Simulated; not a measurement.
Input file for the program:

Input:
```yaml
crystal:
  lattice:
    - [0.0, 2.4509582426, 2.4509582426]
    - [2.4509582426, 0.0, 2.4509582426]
    - [2.4509582426, 2.4509582426, 0.0]
  atoms:
    - { symbol: Y, position: [0.0, 0.0, 0.0] }
kpoints:
  mp_grid: { grid: [14, 14, 14] }
  band_path:
    path:
      - [[0.0, 0.0, 0.0], [0.5, 0.0, 0.5], [0.625, 0.25, 0.625]]  # Γ-X-U
      - [[0.375, 0.375, 0.75], [0.0, 0.0, 0.0], [0.5, 0.5, 0.5], [0.5, 0.25, 0.75], [0.5, 0.0, 0.5]]  # K-Γ-L-W-X
    npoints: 18
basis: { xc_grid: 2 }
hamiltonian:
  xc: lda
  pseudopotentials: { kind: paw }
scf:
  n_extra_bands: 8
  convergence: { dr2_threshold: 0.0000000001 }
  occupations: { method: gaussian, width: 0.1 }
checkpoint: { write: metal.run }
output:
  forces: true
  stress: true
  eigenvalues: true
  cutoff_correction: 700 eV
  dos:
    e_range: [-15.0, 12.0]
    de: 0.05
    nscf_kmesh: { grid: [22, 22, 22] }
    projected: { site_lists: { cell: [Y] } }
```

Output (shortened):

```
Pseudopotential: Y, paw, valence charge 11
Functional definition: SPW92
Crystal: 1 atoms, lattice volume = 29.447 Å³
Basis set: ecut = 420 eV, 561 PW (Γ), exchange–correlation on 48×48×48 points (8 copies of the dense FFT grid, shifted against one another)
Bands: 14, of which v1, the nominal top of the filled ones, is band 6 counted from 1 (5 counted from 0)
Symmetry: 48 space group operations
Space group: Fm-3m (ITA 225), of the structure as read, at distance tolerance 3.1e-5 Å
k-points: 104 of 2744
SCF iter   1: F=—  HF=-3745.552592 eV  |F-HF|=—  |Δ(HF+E_count)|=         —  Δρ=5.33e-3  dr2=3.93e-3  ethr=1.77e-3  ⟨swp⟩=5.0  Hψ=8146  notcnv=0  defer=35
preconditioner: auto → none
SCF iter   2: F=—  HF=-3745.552023 eV  |F-HF|=—  |Δ(HF+E_count)|=   5.69e-4  Δρ=2.97e-3  dr2=1.54e-3  ethr=3.57e-5  ⟨swp⟩=1.0  Hψ=2288  notcnv=0  defer=71
SCF iter   3: F=—  HF=-3745.551764 eV  |F-HF|=—  |Δ(HF+E_count)|=   2.59e-4  Δρ=4.04e-4  dr2=3.44e-5  ethr=1.40e-5  ⟨swp⟩=2.3  Hψ=1751  notcnv=0  defer=71
SCF iter   4: F=—  HF=-3745.551753 eV  |F-HF|=—  |Δ(HF+E_count)|=   1.08e-5  Δρ=1.17e-4  dr2=4.42e-6  ethr=3.13e-7  ⟨swp⟩=2.0  Hψ=1726  notcnv=0  defer=71
SCF iter   5: F=—  HF=-3745.551753 eV  |F-HF|=—  |Δ(HF+E_count)|=   2.91e-7  Δρ=2.84e-5  dr2=2.36e-7  ethr=4.02e-8  ⟨swp⟩=2.7  Hψ=1761  notcnv=0  defer=71
SCF iter   6: F=—  HF=-3745.551753 eV  |F-HF|=—  |Δ(HF+E_count)|=   4.91e-9  Δρ=2.98e-6  dr2=2.47e-9  ethr=2.15e-9  ⟨swp⟩=2.6  Hψ=1743  notcnv=0  defer=71
SCF iter   7: F=-3745.551753 eV  HF=-3745.551753 eV  |F-HF|=1.00e-11  |Δ(HF+E_count)|=   1.16e-9  Δρ=2.21e-7  dr2=1.27e-11  ethr=1.00e-12  ⟨swp⟩=6.7  Hψ=6616  notcnv=0
SCF 1 converged in 7 iterations: F = -3745.551753 eV  dr2 = 1.27e-11
NSCF: frozen V_eff on 110 k-points
NSCF: frozen V_eff on 328 k-points
SCF converged after 7 iterations
Free energy (F): -3745.551753 eV
Harris-Foulkes:  -3745.551753 eV  (|F-HF|=1.00e-11)
Internal energy: -3745.544104 eV  (E = F + TS)
E sigma→0 (E₀):  -3745.547929 eV
Entropy (-TS):   -0.007649 eV (-7.649 meV/atom)
Estimated correction to a cutoff of 700 eV: -0.000229 eV
Fermi energy:    10.424981 eV
--- Per-component energies (eV) ---
  E_band       = -107.657806
  E_kinetic    = 306.749696
  E_local      = -578.562836  (includes V_loc(G=0)·N_el)
  E_nonlocal   = 54.575941
  E_hartree    = 182.587663
  E_xc         = -171.877310
  E_vxc        = -198.768030  (∫ρ·V_xc dr)
  E_paw        = -2724.515847  (= ΣΔE_a)
  E_vpaw       = -56.827817  (= ΣTr[D̂ρ^β])
  E_aug_tail   = 0.000001  (compensation charges beyond the density's cutoff)
  E_ewald      = -814.830998
  E_core_change = 0.329586  (= ΣΔE_core)
  E_smearing   = -0.007649  (= −TS)
  E_closure    = 0.000000  (closes the sum)
  Σ components = -3745.551753   (vs F -3745.551753, Δ=0.00e0)
  [band-id]    e_kinetic+e_local+e_nonlocal+2·e_hartree+e_vxc+e_vpaw+e_augmentation_tail = -107.657720   (vs E_band -107.657806, Δ=8.57e-5)
--- Forces (eV/Å), atoms counted from 1 ---
  atom   1  Y      0.00000000     0.00000000     0.00000000
  max |Σ_I F_I| component: 0.0 eV/Å
--- Stress (GPa, compression-positive) ---
       -0.007506       0.000000       0.000000
        0.000000      -0.007506       0.000000
        0.000000       0.000000      -0.007506
  P = ⅓ Tr σ = -0.0075 GPa (-0.075 kbar)
--- Band table (eV; the first three rows and the last of 104) ---
  k-point 0: bands = ["-31.8889", "-11.5449", "-11.5449", "-11.5449", "5.5694", "12.2544", "12.2544", "12.2544", "14.5107", "14.5107", "19.7317", "23.2498", "23.2498", "23.2498"]
  k-point 1: bands = ["-31.8839", "-11.5874", "-11.5501", "-11.5501", "5.7117", "12.0960", "12.3221", "12.3221", "14.4312", "14.4312", "20.0599", "22.6470", "23.5415", "23.5415"]
  k-point 2: bands = ["-31.8698", "-11.7046", "-11.5646", "-11.5646", "6.1167", "11.7189", "12.4776", "12.4776", "14.2867", "14.2867", "20.7744", "21.7827", "24.3585", "24.3585"]
  k-point 103: bands = ["-31.7524", "-12.1165", "-12.0133", "-11.8405", "9.4614", "10.3759", "11.1066", "13.3826", "16.6850", "18.4035", "18.8086", "18.9409", "21.9487", "27.5526"]
```

Cost: about 11 core-seconds (a rough figure) on shared cores.

The workflow started from an entry of the Crystallography Open Database (COD), which files this formula under 2 space groups. It is not the phase usual at ambient conditions (space group No. 194). The cell was relaxed with LDA under the symmetry of its start; its stability against distortions is not shown here. No spin polarisation was allowed. Scalar-relativistic: spin–orbit coupling is off unless named, which matters more the heavier the elements.

Potentials: the later of the program's two PAW sets.

The program is a plane-wave DFT code.
